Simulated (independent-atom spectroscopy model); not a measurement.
# Cs₂HgBr₄: electron backscattering and penetration

Material: Cs₂HgBr₄, density 4.493 g/cm³ (from a DFT-relaxed cell). Monte Carlo simulation with 6000 electron tracks, free-atom Dirac elastic cross sections and the Joy-Luo stopping power; no straggling, secondaries or channelling.

Input settings:

```yaml
task: "sem"
elements: ["Cs", "Hg", "Br"]
counts: [2, 1, 4]
density: 4.493   # g/cm^3
beam_energy: [7, 15, 50]   # keV
tilt: 0   # deg
```

Beam tilt 0° from the normal.

| beam (keV) | backscatter coefficient | mean exit energy / beam energy | depth holding 99 % of tracks (nm) | median deposition depth (nm) | radius holding 90 % of exits (nm) |
| --- | --- | --- | --- | --- | --- |
| 7 | 0.40 | 0.73 | 420 | 120 | 220 |
| 15 | 0.41 | 0.74 | 1400 | 400 | 720 |
| 50 | 0.41 | 0.75 | 9600 | 2800 | 5200 |

Run: 2.6 s of CPU time on 1 thread of Intel(R) Xeon(R) Processor @ 2.60GHz (shared host), peak memory 0.87 GiB.
